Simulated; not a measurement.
MoGeN4Si:
```xyz
7
Lattice="2.9389 0.0000 0.0000 -1.4695 2.5452 0.0000 0.0000 0.0000 41.0000" Properties=species:S:1:pos:R:3 pbc="T T F"
N      1.4695     0.8484    16.9308
Si     0.0000     0.0000    17.4072
N      0.0000     0.0000    19.1432
Mo     0.0000     1.6968    20.3715
N      0.0000     0.0000    21.5960
Ge     0.0000     0.0000    23.4441
N      1.4695     0.8484    24.0692
```
Free-standing layer in the xy plane with vacuum along z and no interaction between images.

Relaxed with r²SCAN+D4. Special points in fractions of this cell's reciprocal vectors: Γ (0.000, 0.000, 0.000); M (0.500, 0.000, 0.000); K (0.333, 0.333, 0.000).

Q: List the band energies nearest the valence-band maximum at these points for plane-wave PAW r²SCAN+D4 with spin–orbit coupling.

A: In eV from the valence-band maximum; about four levels below and three above (degenerate sets whole), none deeper than 8.9 eV; points with the same levels are listed once.

```json
[
 {"k": "Γ", "below": "-2.31 -2.31 0.00 0.00", "above": "2.88 2.88 2.96 2.96"},
 {"k": "M", "below": "-2.16 -2.16 -1.09 -1.09", "above": "2.75 2.75 2.95 2.95"},
 {"k": "K", "below": "-2.51 -2.49 -0.62 -0.48", "above": "1.47 1.47 3.80"}
]
```

Space group P3m1 (Janus MA2Z4-type). The layer was typed in or built on a layer type; whether it exists free-standing was not checked. Symmetry was held in the r²SCAN+D4 relaxation; whether a distortion lowers the energy is not shown. No spin polarisation was allowed.

Potentials: the later of the program's two PAW sets.
